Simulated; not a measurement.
RbH (rock salt)

```xyz
2
Lattice="0.0000 3.0031 3.0031 3.0031 0.0000 3.0031 3.0031 3.0031 0.0000" Properties=species:S:1:pos:R:3 pbc="T T T"
Rb     3.0031     3.0031     3.0031
H      0.0000     0.0000     0.0000
```

Equation-of-state scan: isotropic scaling of the cell above, V₀ being its volume. Symmetry pins the atoms to their sites.

These are r2SCAN (plane waves to 500 eV, PAW, scalar-relativistic) values and carry that method's errors. k mesh 10×10×10 (Γ-centred), Fermi-Dirac smearing 0.05 eV. Energies are smeared free energies. RbH was relaxed with its symmetry unable to fall. ΔE is measured from the relaxed starting cell.

Question: Predict the ΔE (kJ/mol of atoms) at V/V₀ = 0.840, 0.872, 0.904, 0.936, 0.968.

Answer: 
| V/V₀ | ΔE (kJ/mol of atoms) |
|---|---|
| 0.840 | 3.30 |
| 0.872 | 1.99 |
| 0.904 | 1.05 |
| 0.936 | 0.44 |
| 0.968 | 0.10 |

(Under strain, the slope of the energy per volume gives the stress and its curvature an elastic modulus.)
